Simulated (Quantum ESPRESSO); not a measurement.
pw.x input (Quantum ESPRESSO 7.5; PBE, PseudoDojo stringent norm-conserving files, scalar-relativistic):

```
&CONTROL
  calculation = 'scf'
  pseudo_dir = './pseudo'
  outdir = './out'
  tprnfor = .true.
  tstress = .true.
/
&SYSTEM
  ibrav = 0
  nat = 3
  ntyp = 2
  ecutwfc = 106.6
  ecutrho = 426.4
  occupations = 'smearing'
  smearing = 'fd'
  degauss = 0.002
  nbnd = 25
/
&ELECTRONS
  conv_thr = 3e-10
/
ATOMIC_SPECIES
Rb 85.4678 Rb.upf
Te 127.6000 Te.upf
CELL_PARAMETERS angstrom
  0.000000000000   4.214827744000   4.214827744000
  4.214827744000   0.000000000000   4.214827744000
  4.214827744000   4.214827744000   0.000000000000
ATOMIC_POSITIONS crystal
Rb   0.250000000000   0.250000000000   0.250000000000
Rb   0.750000000000   0.750000000000   0.750000000000
Te   0.000000000000   0.000000000000   0.000000000000
K_POINTS automatic
6 6 6 0 0 0
```

End of the output:

```
     total energy              =    -669.23377424 Ry
     estimated scf accuracy    <       0.00000027 Ry
     total energy              =    -669.23377443 Ry
     estimated scf accuracy    <       0.00000012 Ry
     total energy              =    -669.23377446 Ry
     estimated scf accuracy    <          6.3E-10 Ry
[...]
     the Fermi energy is     4.5045 ev
!    total energy              =    -669.23377446 Ry
     estimated scf accuracy    <          1.8E-10 Ry
     smearing contrib. (-TS)   =      -0.00000000 Ry
     internal energy E=F+TS    =    -669.23377446 Ry
     The total energy is F=E-TS. E is the sum of the following terms:
     one-electron contribution =    -580.17469854 Ry
     hartree contribution      =     278.31646920 Ry
     xc contribution           =    -100.38828962 Ry
     ewald contribution        =    -266.98725550 Ry
     convergence has been achieved in   9 iterations
     Forces acting on atoms (cartesian axes, Ry/au):
     atom    1 type  1   force =     0.00000000    0.00000000    0.00000000
     atom    2 type  1   force =     0.00000000    0.00000000    0.00000000
     atom    3 type  2   force =     0.00000000    0.00000000    0.00000000
     Total force =     0.000000     Total SCF correction =     0.000000
     Computing stress (Cartesian axis) and pressure
          total   stress  (Ry/bohr**3)                   (kbar)     P=        7.88
   0.00005355   0.00000000   0.00000000            7.88        0.00        0.00
   0.00000000   0.00005355  -0.00000000            0.00        7.88       -0.00
  -0.00000000  -0.00000000   0.00005355           -0.00       -0.00        7.88
```
In a gapped system the printed Fermi energy is only some level inside the gap.

Spin-orbit coupling is not included.

Geometry relaxed with PBEsol.
